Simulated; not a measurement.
As (fcc (Cu type), Fm-3m) at seven volumes, the unnamed program at the LDA level (PAW), scaled uniformly. One row is withheld.

```csv
V (Å³/atom),P (GPa)
16.512,11.15
17.056,6.92
17.600,3.20
18.145,0.00
18.689,-2.66
19.233,-4.80
19.778,?
```

Task: Fit the shown pressures and predict the withheld one.

Result: Third-order Birch–Murnaghan: P = (3/2)B₀(x^(7/2) − x^(5/2))[1 + (3/4)(B′ − 4)(x − 1)] with x = (V₀/V)^(2/3). Least squares on the six rows gives V₀ = 18.154 Å³/atom, B₀ = 95.56 GPa, B′ = 4.44. At V = 19.778, x = 0.9445 and P = -6.77 GPa. The run itself gave -6.79 GPa.

A made-up cell: these elements were put on the sites of a structure type; neither database checked (COD, Materials Project) lists it. It is not the phase usual at ambient conditions (space group No. 166). Symmetry was held in the LDA relaxation. At this level the phase is mechanically unstable.

Potentials: the earlier of the program's two PAW sets. The files were generated under PBE; for other functionals the program regenerates the frozen cores, and for LDA and PBEsol the local potential too.
